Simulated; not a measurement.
Input and command of a plane-wave DFT calculation:

```yaml
crystal:
  lattice:
    - [4.4539246409, 0.0, 0.0]
    - [-2.2269623204, -3.8572118855, 0.0]
    - [0.0, 0.0, -5.5768983872]
  atoms:
    - { symbol: Ru, position: [0.3333333333, 0.6666666667, 0.25] }
    - { symbol: Ru, position: [0.3333333333, 0.6666666667, 0.75] }
    - { symbol: Ru, position: [0.6666666667, 0.3333333333, 0.25] }
    - { symbol: Hf, position: [0.6666666667, 0.3333333333, 0.75] }
    - { symbol: Ru, position: [0.0, 0.0, 0.5] }
    - { symbol: Hf, position: [0.0, 0.0, 0.0] }
basis:
  ecutwfc: 420
kpoints:
  mp_grid: { grid: [12, 12, 6] }
hamiltonian:
  xc: pbesol
scf:
  occupations: { method: gaussian, width: 0.1 }
output:
  forces: true
  stress: true
  eigenvalues: true
relax:
  adjacent_minimum: "off"
  f_tol: 0.015
  max_steps: 60
  cell: { stress_tol: 0.15 }
```

```bash
dft run input.yaml --threads 1 --pin off --max-ram 2560MiB --backend cpu --events-out ev --progress --plain --runs-dir out
```

Processor: Intel(R) Xeon(R) 6975P-C (Granite Rapids), 1 thread, on a host shared with other jobs.

Estimate time, memory and problem size.

About 8.4 min on 1 thread of Intel(R) Xeon(R) 6975P-C (Granite Rapids) (shared host), peak memory 0.76 GiB. It solves 70 bands at 100 k points (the mesh reduced by the symmetry that the task leaves, which can be less than the crystal's) with about 1849 plane waves (on the last cell), in 109 SCF iterations over 14 ionic steps.
